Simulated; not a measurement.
## MoS2 with Se replacing S: field gradients at two levels of theory

Cell: a supercell of MoS2 (space group P6_3/mmc) built from a structure deposited in the COD, with the ions relaxed around the defect (PBE).

```cif
data_structure
_symmetry_space_group_name_H-M 'P 1'
_symmetry_Int_Tables_number 1
_cell_length_a 9.5070
_cell_length_b 6.3380
_cell_length_c 12.3240
_cell_angle_alpha 90.000
_cell_angle_beta 90.000
_cell_angle_gamma 120.000
_cell_volume 643.10
loop_
_atom_site_label
_atom_site_type_symbol
_atom_site_fract_x
_atom_site_fract_y
_atom_site_fract_z
_atom_site_occupancy
Mo1 Mo 0.11111 0.33333 0.24948 1
Mo2 Mo 0.11096 0.83322 0.24923 1
Mo3 Mo 0.44454 0.33338 0.24931 1
Mo4 Mo 0.44459 0.83347 0.24932 1
Mo5 Mo 0.77770 0.33341 0.24932 1
Mo6 Mo 0.77770 0.83314 0.24934 1
Mo7 Mo 0.22329 0.16538 0.75124 1
Mo8 Mo 0.22336 0.66962 0.75123 1
Mo9 Mo 0.55591 0.16718 0.75209 1
Mo10 Mo 0.55536 0.66627 0.75174 1
Mo11 Mo 0.88665 0.16497 0.75111 1
Mo12 Mo 0.88883 0.66663 0.75139 1
Se13 Se 0.11112 0.33335 0.61135 1
S14 S 0.11108 0.83330 0.62461 1
S15 S 0.44557 0.33333 0.62495 1
S16 S 0.44581 0.83520 0.62499 1
S17 S 0.77667 0.33337 0.62479 1
S18 S 0.77647 0.83149 0.62472 1
S19 S 0.22217 0.16679 0.12264 1
S20 S 0.22221 0.66649 0.12265 1
S21 S 0.55558 0.16670 0.12259 1
S22 S 0.55556 0.66666 0.12261 1
S23 S 0.88896 0.16670 0.12269 1
S24 S 0.88881 0.66663 0.12257 1
S25 S 0.11091 0.33319 0.87576 1
S26 S 0.11099 0.83324 0.87826 1
S27 S 0.44440 0.33337 0.87863 1
S28 S 0.44456 0.83334 0.87855 1
S29 S 0.77818 0.33391 0.87846 1
S30 S 0.77767 0.83298 0.87826 1
S31 S 0.22242 0.16632 0.37590 1
S32 S 0.22244 0.66733 0.37590 1
S33 S 0.55561 0.16674 0.37612 1
S34 S 0.55557 0.66664 0.37613 1
S35 S 0.88842 0.16631 0.37593 1
S36 S 0.88883 0.66662 0.37612 1
```

Sites (sets of like atoms) are named by element and the number of their first atom in this list.

First run. Computed with an electronic-structure code: DFT, PBE, plane waves and PAW, scalar-relativistic, 420 eV cutoff, Γ-centred 3×4×2 k-points, Fermi–Dirac smearing 0.01 eV.

```
site  atom  V_zz (10²¹ V/m²)     η
 Mo2     2             -7.63  0.00
 Mo4     4             -7.65  0.00
 Mo7     7             -7.33  0.06
 Mo8     8             -7.32  0.06
 Mo9     9             -7.60  0.05
Mo10    10             -7.54  0.07
Mo11    11             -7.30  0.06
Mo12    12             -7.48  0.04
  Se    13             -8.11  0.01
 S25    25             -5.46  0.01
 S29    29             -5.19  0.06
 S30    30             -5.23  0.06
 S31    31             -5.18  0.01
 S35    35             -5.19  0.01
```

Second run. The same atoms and settings, except that the functional is r2SCAN and the cutoff is 500 eV.

Question: Given the first result, estimate the second.

Answer: 

```csv
site,atom,V_zz,η,change of V_zz
Mo2,2,-7.72,0.00,-0.09
Mo4,4,-7.73,0.00,-0.08
Mo7,7,-7.43,0.07,-0.10
Mo8,8,-7.42,0.07,-0.10
Mo9,9,-7.70,0.04,-0.10
Mo10,10,-7.63,0.07,-0.09
Mo11,11,-7.39,0.07,-0.09
Mo12,12,-7.58,0.04,-0.10
Se,13,-8.54,0.01,-0.43
S25,25,-5.53,0.01,-0.07
S29,29,-5.28,0.06,-0.09
S30,30,-5.32,0.06,-0.09
S31,31,-5.28,0.01,-0.10
S35,35,-5.29,0.01,-0.10
```

The largest change of V_zz is on Se, from -8.11 to -8.54. In per cent, |V_zz| changes by +1 on Mo, +5 on Se, +1 to +2 on S (all sites that start above 0.5). The table leaves out 16 of the 30 sites, with |V_zz| up to 7.73; their tensors move by 0.09 at most along any direction. The statements above cover all sites.

The defect repeats with the cell of 36 atoms, so it feels its images: sites between two images don't show the values beside a lone defect, and zeros or small values of η there can come from the images' arrangement. Mo and S carry a gradient in the pure host already, so the values there aren't the defect's effect alone. The shape of the repeated cell lowers the symmetry of the defect's site from 3m to 1, so η and the spread among like neighbours partly reflect the cell. Without spin–orbit coupling (the program notes it for Mo) the gradients can shift by some per cent, and by up to a factor of two as the program warns.

Of two timed runs behind this (inputs of 36 atoms), the shorter took 2 min of wall time and the longer 4.3 min, on 4 threads of AMD EPYC 7B13 (Zen 3) or Arm Neoverse V2. Launch command: `dft run input.yaml --threads 4 --pin off --max-ram 8192MiB --backend cpu --events-out ev --progress --plain --runs-dir out`. The machines were shared with other jobs. The program was a development build.
